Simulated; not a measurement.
# Which starts lead to the lowest Li3TiO3 cell?

Computed with DFT PBE, scalar-relativistic, plane waves, PAW. The screen uses 420 eV, coarse Γ-centred meshes (up to 0.6 Å⁻¹ on the start cell), Gaussian smearing of 0.15 eV, tolerances of 0.08 eV/Å and 0.8 GPa and 16 steps at most, with the symmetry of each start kept. Magnetic atoms start with parallel moments. Energies are free energies per atom, good to about 0.1 eV/atom between metallic cells, end volumes are rough, and groups of ends are read at 0.1 Å.

The candidates are structure types from databases with the species swapped, cells proposed by chemical analogy and random cells on Wyckoff sites, with guessed sizes. Not shown: 9 further candidates, unfinished, in doubt or set aside.

```csv
#,made from,sites,V start (Å³/atom)
1,random sites (P-62m),"Li 2d, 1a; Ti 1b; O 3f",11.0
2,random sites (P4mm),"Li 2c, 1b; Ti 1a; O 1b, 2c",11.2
3,Ce3GaBr3 cell (Pm-3m),Li 3d; Ti 1b; O 3c,10.9
4,random sites (Pm-3m),Li 3c; Ti 1a; O 3d,11.1
5,random sites (I4mm),"Li 4b, 2a; Ti 2a; O 4b, 2a",11.4
6,random sites (Pm-3m),Li 3d; Ti 1a; O 3c,11.4
7,random sites (P-62m),"Li 2d, 1b; Ti 1a; O 3f",11.7
8,random sites (Cm),"Li 4b, 2a; Ti 2a; O 4b, 2a",12.9
9,random sites (P6mm),"Li 1a, 2b; Ti 1a; O 3c",11.1
10,random sites (P-6m2),"Li 2h, 1c; Ti 1b; O 2g, 1f",11.9
11,random sites (P6/mmm),"Li 3f; Ti 1b; O 2d, 1a",12.0
12,random sites (F222),"Li 8h, 4d; Ti 4b; O 8j, 4a",13.2
13,proposed by analogy (P3m1),"Li 1b, 1a, 1b; Ti 1a; O 1b, 1a, 1c",10.2
14,random sites (P-62m),Li 3f; Ti 1b; O 3g,11.8
15,random sites (P3m1),"Li 1c, 1c, 1b; Ti 1a; O 1a, 1b, 1a",10.5
16,random sites (P4/mmm),"Li 2f, 1d; Ti 1c; O 2e, 1a",11.7
17,random sites (P-4m2),"Li 2g, 1a; Ti 1d; O 2g, 1c",11.0
18,proposed by analogy (P4/mmm),"Li 1a, 2e; Ti 1c; O 2f, 1b",10.2
19,La3GaBr3 cell (Pm-3m),Li 3c; Ti 1b; O 3d,11.2
20,random sites (R3m),Li 9b; Ti 3a; O 9b,10.5
21,proposed by analogy (Pm-3m),Li 3c; Ti 1a; O 3d,10.2
22,random sites (P6mm),"Li 2b, 1a; Ti 1a; O 1a, 2b",11.0
```

Q: What does the screen give?

A: The lowest end, though stopped early, has space group Pm-3m (No. 221) and 9.5 Å³/atom; candidates 3, 4, 20 and 21 all fall into it. The lowest start before relaxing, candidate 21, is one of them. 1 other end lies within 0.1 eV/atom of it, so the top isn't resolved yet.

```tsv
#	E start (eV/atom)	E end (eV/atom)	end group	V end (Å³/atom)	finished	same end as
20	3.31	0.00	Pm-3m	9.5	stopped early	-
3	0.07	0.00	Pm-3m	9.5	yes	20
21	0.02	0.00	Pm-3m	9.5	yes	20
4	0.09	0.00	Pm-3m	9.5	yes	20
5	1.85	0.05	I4mm	9.6	stopped early	-
8	2.48	0.17	Cm	11.3	stopped early	-
13	0.55	0.22	P3m1	9.4	yes	-
14	1.66	0.25	P-62m	12.0	stopped early	-
2	1.56	0.31	P4mm	10.0	stopped early	-
18	0.41	0.32	P4/mmm	10.8	yes	-
15	2.43	0.34	P-6m2	8.8	stopped early	-
10	5.16	0.41	P-6m2	10.4	stopped early	-
11	0.81	0.61	P6/mmm	8.9	yes	-
17	2.35	0.64	P-4m2	8.1	stopped early	-
22	2.50	0.88	P6mm	10.4	stopped early	-
7	4.02	1.32	P-62m	12.1	stopped early	-
9	2.44	1.51	P6mm	13.3	stopped early	-
1	2.59	1.53	P-62m	11.7	yes	-
12	2.18	1.61	F222	10.7	yes	-
16	2.46	2.43	Pm-3m	10.6	yes	-
6	2.44	2.43	Pm-3m	10.5	yes	16
19	2.44	2.43	Pm-3m	10.5	yes	16
```

Energies count from the lowest end; groups are read at 0.1 Å. Cells stopped early, at the step cap or the time limit, are upper bounds. Ends are matched loosely, so a merged end can be a slightly distorted copy, and ends listed apart can be strained forms of one structure.

Other magnetic orders may lie lower. The runs shown took about 51 CPU minutes on Intel(R) Xeon(R) Processor @ 2.50GHz (Skylake/Cascade Lake), a shared host. Some candidate types were left out of the draw beforehand, so a known form may be missing.
